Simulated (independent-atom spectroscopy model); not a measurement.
# X-ray reflectivity of TaN / InP

Simulated: specular X-ray reflectivity by Parratt recursion with Névot-Croce roughness and Henke factors; no beam divergence or background; θ is the grazing angle of incidence, not 2θ. Photon energy 8047.8 eV; layers from the top.

| layer | density (g/cm³) | thickness (nm) | roughness of its top (nm) |
| --- | --- | --- | --- |
| TaN | 12.37 | 9.95 | 0.49 |
| InP | 4.81 | substrate | 0.16 |

(θ (°), log₁₀ R): (0.100, -0.02), (0.150, -0.02), (0.200, -0.03), (0.250, -0.05), (0.300, -0.07), (0.350, -0.11), (0.400, -0.18), (0.450, -0.32), (0.500, -0.59), (0.550, -1.06), (0.600, -1.83), (0.650, -2.18), (0.700, -1.82), (0.750, -1.72), (0.800, -1.78), (0.850, -1.99), (0.900, -2.35), (0.950, -2.95), (1.000, -3.53), (1.050, -3.02), (1.100, -2.73), (1.150, -2.64), (1.200, -2.68), (1.250, -2.85), (1.300, -3.16), (1.350, -3.73), (1.400, -4.84), (1.450, -4.01), (1.500, -3.55), (1.550, -3.38), (1.600, -3.36), (1.650, -3.45), (1.700, -3.68), (1.750, -4.09), (1.800, -4.98), (1.850, -5.32), (1.900, -4.39), (1.950, -4.07), (2.000, -3.96), (2.050, -3.98)

The reflectivity stays below one half from 0.45° on. Away from its ends the grid shows 4 minima deeper than 0.02 in log₁₀ R, and log₁₀ R is -4.0 at 2.05°.
